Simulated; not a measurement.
In PBEsol (plane waves, PAW), CoAs3 in the cubic phase (Im-3; Co on 8c, As on 24g) relaxes to a = 8.151 Å. Co has 6 nearest neighbours from 2.31 Å (octahedral). Against the elements it lies at -0.35 eV/atom, with no fitted shifts.

Electronic character: no gap, with almost no states at the Fermi level (zero-gap or semimetallic). Gap from PBEsol with spin–orbit coupling: none (metallic).

An equation-of-state fit gives a bulk modulus of 1290 kbar. The relaxed-ion elastic constants in GPa are C11 = 271, C12 = 58.5, C44 = 83.0. The elastic constants imply a Debye temperature near 465 K.

The first step of the workflow began from a Materials Project structure, measured or hypothetical; the Crystallography Open Database files this formula in space group No. 204, but the cells were not matched. Its standing as an ambient phase is unchecked. The cell was relaxed with PBEsol under the symmetry of its start; whether a distortion lowers the energy is not shown. No spin polarisation was allowed. As this level gives no gap, shear constants depend on the k-mesh and smearing (Fermi–Dirac, 0.1 eV here). The references are the lowest solids computed at this level, not always the standard phases. Scalar-relativistic: spin–orbit coupling is off unless named, which matters more the heavier the elements.

Potentials: the later of the program's two PAW sets.
